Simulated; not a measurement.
Crystals of one structure type (wurtzite) and one family of elements, relaxed and computed with plane-wave PAW r²SCAN.

```tsv
crystal	V (Å³/atom)	B₀ by P(V) fit (GPa)
BN	5.90	391
GaN	11.37	197
BP	11.67	169
GaP	20.25	87.2
GaAs	22.74	72.0
InAs	28.49	?
GaSb	28.81	52.6
```

Problem. Fit a straight line to ln B₀ against ln V and predict the withheld value.

Solution. Least squares on the 6 shown rows: ln B₀ = -1.28 × ln V + (8.295), with a scatter of 5 %. For InAs this gives 55.0. The run itself gave 56.9, within the scatter.

Not the usual ambient phase: BN, wurtzite; BP, wurtzite; GaP, wurtzite; GaAs, wurtzite; InAs, wurtzite; GaSb, wurtzite. All cells were relaxed under the symmetry of their starts (and spin orders); stability against distortions was not tested throughout. Spin–orbit coupling is left out wherever it is not named.

Potentials: the later of the program's two PAW sets.
